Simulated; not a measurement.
CsGeI₃:
```
CsGeI3
1.0
    4.21786     2.43518     3.58861
   -4.21786     2.43518     3.58861
    0.00000    -4.87036     3.58861
Cs Ge I
1 1 3
Cartesian
  0.00000   0.00000   4.36495
  0.00000   0.00000   9.38696
  0.00000   2.39281   8.01865
  2.07223  -1.19641   8.01865
 -2.07223  -1.19641   8.01865
```

Relaxed with r²SCAN. Special points in fractions of this cell's reciprocal vectors: Γ (0.000, 0.000, 0.000); T (0.500, 0.500, 0.500); H2 (0.526, 0.474, 0.500); H0 (0.500, -0.474, 0.474); L (0.500, 0.000, 0.000); S0 (0.487, -0.487, 0.000); S2 (0.513, 0.000, 0.487); F (0.500, 0.000, 0.500).

**Question.** List the band energies nearest the valence-band maximum at these points for r²SCAN (plane waves, PAW).

**Answer.** In eV from the valence-band maximum; about four levels below and three above (degenerate sets whole), none deeper than 8.9 eV; points with the same levels are listed once.

```
k                     below                above
--  -----------------------  -------------------
Γ   -1.83 -1.69 -1.69 -1.67  3.42 3.71 3.97 3.97
T    -1.24 -1.23 -1.23 0.00       1.10 1.46 1.46
H2  -1.25 -1.24 -1.23 -0.03       1.11 1.48 1.52
L   -2.07 -1.96 -1.81 -1.25       1.91 4.27 5.01
S0  -2.19 -2.13 -1.25 -0.61       1.54 1.84 4.75
F   -2.19 -2.13 -1.25 -0.60       1.53 1.83 4.75
```

Space group R3m. The workflow started from a Materials Project entry (that database holds measured and hypothetical structures alike); the Crystallography Open Database files this formula in space group No. 160, but the cells were not matched. Its standing as an ambient phase is unchecked. The cell was relaxed with r²SCAN under the symmetry of its start; its stability against distortions is not shown here. Spin–orbit coupling is left out wherever it is not named.

Potentials: the later of the program's two PAW sets.
